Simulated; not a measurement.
This cell of Nb (bcc, W type) is off equilibrium:

```
CELL_PARAMETERS angstrom
     -3.24824     3.24824     3.24824
      1.62412    -1.62412     1.62412
      1.62412     1.62412    -1.62412
ATOMIC_POSITIONS crystal
  Nb 0.00000 0.05079 0.94921
  Nb 0.50000 0.94921 0.05079
```

All values below come from LDA (plane waves to 420 eV, PAW, scalar-relativistic). k mesh 19×19×19 (Γ-centred), Fermi-Dirac smearing 0.05 eV. Compression counts positive. With partly filled bands, energies and forces of such displacements shift with the k mesh and the smearing. Nb is run without spin polarisation. Nb was relaxed with its symmetry unable to fall. The relaxation of Nb began in P-1 and ended in this group.

What forces act on the atoms (eV/Å, Cartesian)?


```csv
atom,Fx,Fy,Fz
Nb1,0.000,0.805,-0.805
Nb2,0.000,-0.805,0.805
```

What is the stress tensor (GPa)?


```
    3.0      0.0      0.0
    0.0      2.7      4.8
    0.0      4.8      2.7
```
The pressure, a third of the trace, is 2.8 GPa.

(For displaced atoms, the force is minus the slope of the energy, and its curvature is a force constant, which sets phonon frequencies.)
